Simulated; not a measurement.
MoS$_{2}$:
```yaml
crystal:
  lattice:
    - [1.57655, 0.91022, 5.99814]
    - [-1.57655, 0.91022, 5.99814]
    - [0.00000, -1.82044, 5.99814]
  atoms:
    - { symbol: Mo, position: [0.99976, 0.99976, 0.99976] }
    - { symbol: S, position: [0.42002, 0.42002, 0.42002] }
    - { symbol: S, position: [0.24624, 0.24624, 0.24624] }
```

Relaxed with PBE+D3(BJ).

Problem. Give charges and volumes of the independent atoms from Bader basins, plane-wave PAW PBE+D3(BJ).

Solution. 

| atom | Bader charge (e) | Bader volume (Å³) |
|---|---|---|
| Mo1 | +1.22 | 12.5 |
| S2 | -0.61 | 19.6 |
| S3 | -0.61 | 19.6 |

Space group R3m. The PBE+D3(BJ) relaxation kept the symmetry of its start; of distortions, only those at the zone centre were tested. The run is not spin-polarised.

Potentials: the later of the program's two PAW sets.
